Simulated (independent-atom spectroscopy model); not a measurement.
X-ray reflectivity of BaTiO₃ / GaN

Calculated: specular X-ray reflectivity by Parratt recursion with Névot-Croce roughness and Henke factors; no beam divergence or background; θ is the grazing angle of incidence, not 2θ. Photon energy 6930.3 eV; layers from the top.

| layer | density (g/cm³) | thickness (nm) | roughness of its top (nm) |
| --- | --- | --- | --- |
| BaTiO₃ | 5.94 | 10.8 | 0.85 |
| GaN | 6.15 | substrate | 0.33 |

(θ (°), log₁₀ R): (0.100, -0.03), (0.150, -0.05), (0.200, -0.08), (0.250, -0.11), (0.300, -0.15), (0.350, -0.25), (0.400, -0.85), (0.450, -1.15), (0.500, -1.34), (0.550, -1.57), (0.600, -1.84), (0.650, -2.15), (0.700, -2.43), (0.750, -2.63), (0.800, -2.72), (0.850, -2.77), (0.900, -2.85), (0.950, -2.96), (1.000, -3.13), (1.050, -3.36), (1.100, -3.63), (1.150, -3.87), (1.200, -4.00), (1.250, -4.00), (1.300, -3.98), (1.350, -4.00), (1.400, -4.09), (1.450, -4.26), (1.500, -4.51), (1.550, -4.85), (1.600, -5.24), (1.650, -5.40), (1.700, -5.24), (1.750, -5.10), (1.800, -5.05), (1.850, -5.11), (1.900, -5.25), (1.950, -5.50), (2.000, -5.91), (2.050, -6.68), (2.100, -7.76), (2.150, -6.51), (2.200, -6.15), (2.250, -6.02), (2.300, -6.02), (2.350, -6.12), (2.400, -6.30), (2.450, -6.59), (2.500, -6.95), (2.550, -7.18)

The reflectivity stays below one half from 0.4° on. Away from its ends the grid shows 3 minima deeper than 0.02 in log₁₀ R, and log₁₀ R is -7.2 at 2.55°.
